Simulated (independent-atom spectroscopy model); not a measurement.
Angle-resolved photoemission from 2.3 nm Fe on MgO

Model calculation of the angle-resolved photoelectron peak ratio of a uniform film on a substrate, with effective attenuation lengths from TPP-2M inelastic mean free paths (nominal band gaps) corrected for elastic scattering by the single-scattering albedo, Dirac-Hartree-Slater cross sections, magic-angle geometry in the dipole approximation. Angles are from the surface normal. Film Fe (7.81 g/cm³) on MgO (3.58 g/cm³), photon energy 9251.7 eV, peaks Fe 1s (film) and Mg 1s (substrate).

Attenuation lengths: 2.52 nm for the film peak in the film, 8.10 nm for the substrate peak in the film and 12.8 nm in the substrate.

The ratio is R = R∞·[1 − exp(−d/(L_f cos θ))]/exp(−d/(L_s cos θ)), with L_f and L_s the first two lengths and R∞ = 5.460 the ratio of the bulk signals, which holds the third.

| emission angle (°) | film/substrate ratio |
| --- | --- |
| 0 | 4.34 |
| 10 | 4.40 |
| 20 | 4.59 |
| 30 | 4.94 |
| 40 | 5.51 |
| 45 | 5.92 |
| 50 | 6.44 |
| 55 | 7.13 |
